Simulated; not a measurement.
In DFT-PBE with PAW potentials, TeMo in the rock salt structure (Fm-3m) relaxes to a = 5.566 Å. Mo has 6 nearest neighbours from 2.78 Å (octahedral); Te has 6 nearest neighbours from 2.78 Å (octahedral). Its formation energy from the elements is 0.91 eV/atom, with no fitted shifts.

Electronic character: metallic (no gap). Gap from PBE with spin–orbit coupling: none (metallic).

An equation-of-state fit gives a bulk modulus of 113 GPa.

The start of the workflow was typed in or built on a structure type; neither database checked (COD, Materials Project) lists it. Its standing as an ambient phase is unchecked. The PBE relaxation kept the symmetry of its start; whether a distortion lowers the energy is not shown. No spin polarisation was allowed. Its formation energy is positive at this level, so the cell may be metastable or incomplete. The references are the lowest solids computed at this level, not always the standard phases. Spin–orbit coupling is left out wherever it is not named.

Potentials: the earlier of the program's two PAW sets.
